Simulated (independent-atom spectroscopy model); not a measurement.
# X-ray reflectivity of MoS₂ / Si₃N₄ / B₄C / In / GaN

Calculated: specular X-ray reflectivity by Parratt recursion with Névot-Croce roughness and Henke factors; no beam divergence or background; θ is the grazing angle of incidence, not 2θ. Photon energy 8047.8 eV; layers from the top.

```csv
layer,density (g/cm³),thickness (nm),roughness of its top (nm)
MoS₂,4.3,7.93,0.4
Si₃N₄,3.02,31.3,0.35
B₄C,2.34,28,0.74
In,6.62,35.2,0.74
GaN,6.15,substrate,0.5
```

(θ (°), log₁₀ R): (0.060, -0.01), (0.070, -0.01), (0.080, -0.01), (0.090, -0.01), (0.100, -0.02), (0.110, -0.02), (0.120, -0.02), (0.130, -0.02), (0.140, -0.02), (0.150, -0.03), (0.160, -0.03), (0.170, -0.03), (0.180, -0.04), (0.190, -0.04), (0.200, -0.04), (0.210, -0.05), (0.220, -0.05), (0.230, -0.06), (0.240, -0.07), (0.250, -0.09), (0.260, -0.14), (0.270, -1.61), (0.280, -0.16), (0.290, -0.27), (0.300, -1.08), (0.310, -0.19), (0.320, -0.21), (0.330, -0.47), (0.340, -1.14), (0.350, -0.45), (0.360, -0.45), (0.370, -0.71), (0.380, -1.53), (0.390, -1.58), (0.400, -0.90), (0.410, -0.83), (0.420, -1.07), (0.430, -1.79), (0.440, -2.52), (0.450, -1.44), (0.460, -1.15), (0.470, -1.15), (0.480, -1.44), (0.490, -2.26), (0.500, -2.59), (0.510, -1.83), (0.520, -1.67), (0.530, -1.76), (0.540, -2.13), (0.550, -3.54), (0.560, -2.47), (0.570, -1.90), (0.580, -1.77), (0.590, -1.93), (0.600, -2.41), (0.610, -3.80), (0.620, -2.88), (0.630, -2.36), (0.640, -2.20), (0.650, -2.30)

The reflectivity stays below one half from 0.33° on. Away from its ends the grid shows 8 minima deeper than 0.02 in log₁₀ R, and log₁₀ R is -2.3 at 0.65°.
